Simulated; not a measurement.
**BAs: experiment and calculation**

**What was measured.**

“Thermal expansion coefficients of high thermal conducting BAs and BP materials”, 2019, arxiv:1906.04101 reports, for a bulk crystal of BAs at 100 K: lattice constant a 4.7741 ± 0.0015 Å.

“Basic Physical Properties of Cubic Boron Arsenide”, 2019, arxiv:1911.11281 reports, for a bulk crystal of BAs: band gap 1.82 eV (indirect) at 300 K; bulk modulus 148 GPa.

Computed with DFT PBE, scalar-relativistic, plane waves, PAW.

Plane waves to 420 eV, a k mesh through Γ of 10×10×10 on the computed 2-atom cell and Gaussian smearing (0.02 eV); no spin polarisation.

Relaxed structure:

```
B As
1.0
     0.00000    2.40462    2.40462
     2.40462    0.00000    2.40462
     2.40462    2.40462    0.00000
B As
1 1
Direct
  0.00000 0.00000 0.00000
  0.25000 0.25000 0.25000
```

- Space group: F-43m (No. 216)
- Volume per atom: 13.90 Å³
- Formation energy from the elements' standard states (uncorrected): -0.027 eV/atom
- Kohn–Sham band gap: 1.20 eV, indirect from Γ to (0.000, 0.398, 0.398)
- Orbital (Löwdin) character of the top 1 eV of the valence band: B 2p 52 %, As 4p 45 %
- Orbital (Löwdin) character of the lowest 1 eV of the conduction band: B 2p 35 %, As 4p 22 %, B 2s 19 %, As 4s 12 %, unprojected 12 %
- Electron masses at the edge by direction of the standard setting (m_e; one valley, along these axes only; no spin-orbit coupling): x: 1.1; y: 0.22; z: 0.22
- Hole masses at the edge by direction of the standard setting (m_e; one valley, along these axes only; no spin-orbit coupling): x: 0.24, 0.24, 0.21; y: 0.24, 0.24, 0.21; z: 0.24, 0.24, 0.21
- Bulk modulus: 131 GPa
- Its pressure derivative: 4.1
- Electronic dielectric constant xx, yy, zz (independent particles): 10.2, 10.2, 10.2
- Bader charge by site (e): B (1 in the cell) 0.12, As (1 in the cell) -0.12

Against the measured lattice constant a of BAs, 4.7741 Å (100 K; “Thermal expansion coefficients of high thermal conducting BAs and BP materials”, 2019, arxiv:1906.04101), the calculated 4.809 Å is off by +0.7 %. The calculation is for 0 K without zero-point motion. A measured band gap of BAs is 1.82 eV (indirect; 300 K; “Basic Physical Properties of Cubic Boron Arsenide”, 2019, arxiv:1911.11281); the calculated 1.20 eV falls short of it by 0.62 eV. Kohn–Sham gaps of semilocal functionals fall short of measured ones as a rule. Measured bulk modulus of BAs: 148 GPa (quoted in “Basic Physical Properties of Cubic Boron Arsenide”, 2019, arxiv:1911.11281). This calculation gives 131 GPa (-11.3 %). The calculation is for 0 K without zero-point motion.

The cell was reached from a generator's guess, though it ends in a space group that the part of the Crystallography Open Database at hand lists for this formula. Löwdin shares on free-atom orbitals overweight diffuse shells in the empty bands.

Timing: 4 of the runs behind this (inputs of 2 atoms) needed 2.4 to 18 s of wall time each, on one thread of AMD EPYC 9R45 (Zen 5). Among them: PBE cell relaxation (2 runs), 2.4 to 3.7 s each; PBE single point, 18 s. Launch command: `dft run input.yaml --threads 1 --pin off --max-ram 2560MiB --backend cpu --events-out ev --progress --plain --runs-dir out`. Each time covers all that its run computed. The hosts were shared with other jobs. The program was a development build.
